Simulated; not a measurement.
One crystal and one scan (energy over volume and axial ratio) at two levels, PBE (plane waves to 420 eV, PAW, scalar-relativistic) and r2SCAN (plane waves to 500 eV, PAW, scalar-relativistic), each from its own relaxed cell and on its own mesh. The cell shown is that of PBE.

CuCl (zinc blende)

```
CuCl
1.0
    0.00000     2.71202     2.71202
    2.71202     0.00000     2.71202
    2.71202     2.71202     0.00000
Cl Cu
1 1
Direct
  0.75000   0.75000   0.75000
  0.00000   0.00000   0.00000
```

The relaxed cell is deformed in two ways at once: its volume V is scaled, and at that volume it is stretched along z (the c axis of the conventional cell) so that c/a changes. Fractional atomic positions are held.

The energy includes the smearing's −TS. CuCl is run without spin polarisation. CuCl was relaxed with its symmetry unable to fall. Percentages come from the unrounded values. Both scans cover V/V₀ from 0.960 to 1.040 and (c/a)/(c/a)₀ from 0.960 to 1.040.

Results of PBE:

| Item | Value |
|---|---|
| Lattice constant a (Å) | 5.424 |
| Shear modulus C′ = (C11 − C12)/2 (fit, atoms clamped) (GPa) | 6.2 |

Question: Estimate the r2SCAN values.

Answer: 
```csv
quantity,r2SCAN,PBE − r2SCAN
Lattice constant a (Å),5.357,+0.067 (+1.2 %)
"Shear modulus C′ = (C11 − C12)/2 (fit, atoms clamped) (GPa)",5.3,+0.9 (+17 %)
```

PBE gives the higher value for: lattice constant a; shear modulus C′.

(Under strain, the slope of the energy per volume gives the stress and its curvature an elastic modulus.)
